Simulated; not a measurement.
Consider the following.

ZnSnO3 (LiNbO3 type, space group R3c)

```
CELL_PARAMETERS angstrom
      2.67093     1.54206     4.73645
     -2.67093     1.54206     4.73645
      0.00000    -3.08413     4.73645
ATOMIC_POSITIONS crystal
  Zn 0.29375 0.29375 0.29375
  Zn 0.79375 0.79375 0.79375
  Sn 0.01220 0.01220 0.01220
  Sn 0.51220 0.51220 0.51220
  O  0.72372 0.11700 0.40362
  O  0.40362 0.72372 0.11700
  O  0.11700 0.40362 0.72372
  O  0.90362 0.61700 0.22372
  O  0.22372 0.90362 0.61700
  O  0.61700 0.22372 0.90362
```

The atoms are displaced by Q × the pattern below (from a DFPT mode at Γ, largest move 1; Q in Å), at fixed cell.

```csv
atom,x,y,z
Zn1,0.000,0.000,0.011
Zn2,0.000,0.000,-0.011
Sn3,0.000,0.000,-0.007
Sn4,0.000,0.000,0.007
O5,-0.562,-0.488,0.667
O6,0.704,-0.243,0.667
O7,-0.142,0.731,0.667
O8,-0.142,-0.731,-0.667
O9,0.704,0.243,-0.667
O10,-0.562,0.488,-0.667
```

Calculation: PBE (plane waves to 420 eV, PAW, scalar-relativistic). k mesh 8×8×8 (Γ-centred), Fermi-Dirac smearing 0.05 eV. The energy includes the smearing's −TS. ZnSnO3 was placed on the LiNbO3 prototype, a phase known from high-pressure synthesis. ZnSnO3 was relaxed with its symmetry unable to fall. ΔE is measured from the undisplaced structure.

The scan covers Q from -0.100 to 0.100 Å in 13 points.

### Question
Which space group does the distorted structure have?

### Answer
R3 (No. 146), lowered from R3c.

### Question
Is the energy the same for equal positive and negative displacements?

### Answer
Even: the same for both signs.

### Question
What is the energy change at Q = 0.100 Å?

### Answer
736 meV/cell.

### Question
What harmonic wavenumber does the curvature at Q = 0 give?

### Answer
642 cm⁻¹.

(A displaced cell: forces are minus the slopes of the energy, force constants its curvatures, and phonons follow from these.)
